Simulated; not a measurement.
## CsCl-type CmMg

Level of theory: DFT, LDA, scalar-relativistic, collinear spin; plane waves to 420 eV with PAW datasets, 8×8×8 k-mesh, Gaussian smearing of 0.05 eV; PAW files: the program's generated set soft_2.

```
Cm Mg
1.0
     3.68539    0.00000    0.00000
     0.00000    3.68539    0.00000
     0.00000    0.00000    3.68539
Cm Mg
1 1
Cartesian
  0.0000 0.0000 0.0000
  1.8427 1.8427 1.8427
```

The start was a prototype's sites filled with these elements, not a measured cell.

Magnetic state: ferromagnetic, site spin moments Cm 6.77 μB.

Q: Which orbitals carry the states at the Fermi level, and how many states are there?

A: Within 0.1 eV of it: Cm 6d 62 %, Cm 5f 35 % (shares among the projected shells; no valence p shell of Cm is among them). The Fermi level sits on a steep edge: the density of states is 2.0, 2.8 and 3.7 states/eV per cell at −0.1, 0 and +0.1 eV.

Density of states (tetrahedra, averaged over 0.5 eV; states/eV per cell of 2 atoms; energy in eV from the Fermi level; projections on Löwdin-orthogonalised atomic orbitals, summed over sites):

| E | total | Cm 5f up | Cm 5f down | Cm 6d up | Cm 6d down | Cm 7s |
| --- | --- | --- | --- | --- | --- | --- |
| -6.60 | 0.0 | 0.0 | 0.0 | 0.0 | 0.0 | 0.0 |
| -6.10 | 0.1 | 0.0 | 0.0 | 0.0 | 0.0 | 0.0 |
| -5.60 | 0.2 | 0.0 | 0.0 | 0.0 | 0.0 | 0.1 |
| -5.10 | 0.2 | 0.0 | 0.0 | 0.0 | 0.0 | 0.1 |
| -4.60 | 0.3 | 0.0 | 0.0 | 0.0 | 0.0 | 0.2 |
| -4.10 | 0.4 | 0.0 | 0.0 | 0.1 | 0.0 | 0.2 |
| -3.60 | 0.6 | 0.0 | 0.0 | 0.1 | 0.1 | 0.2 |
| -3.10 | 4.5 | 3.4 | 0.0 | 0.4 | 0.1 | 0.2 |
| -2.60 | 11.3 | 10.2 | 0.0 | 0.3 | 0.4 | 0.1 |
| -2.10 | 0.7 | 0.1 | 0.0 | 0.2 | 0.2 | 0.1 |
| -1.60 | 1.0 | 0.1 | 0.0 | 0.4 | 0.2 | 0.2 |
| -1.10 | 1.7 | 0.1 | 0.1 | 0.6 | 0.5 | 0.3 |
| -0.60 | 1.6 | 0.0 | 0.1 | 0.7 | 0.5 | 0.1 |
| -0.10 | 2.3 | 0.0 | 0.6 | 0.8 | 0.6 | 0.0 |
| 0.40 | 4.7 | 0.0 | 3.5 | 0.4 | 0.3 | 0.1 |
| 0.90 | 10.0 | 0.0 | 8.3 | 0.7 | 0.6 | 0.1 |
| 1.40 | 2.0 | 0.0 | 0.6 | 0.6 | 0.5 | 0.1 |
| 1.90 | 1.9 | 0.0 | 0.2 | 0.9 | 0.4 | 0.1 |
| 2.40 | 2.0 | 0.0 | 0.2 | 0.8 | 0.7 | 0.2 |
| 2.90 | 2.1 | 0.0 | 0.1 | 0.7 | 0.8 | 0.1 |
| 3.40 | 1.5 | 0.0 | 0.0 | 0.4 | 0.6 | 0.1 |

Without a U the 5f levels of Cm lie too near the Fermi level, so their share of the states there, and what hangs on it, is overstated. These numbers lack spin–orbit coupling. Site moments are of spin, integrated over atomic spheres. No antiparallel order was tried.

The run behind this (2 atoms in its input, 2 SCF iterations) took 5.9 s on 4 threads (processor not recorded). The program was a development build.
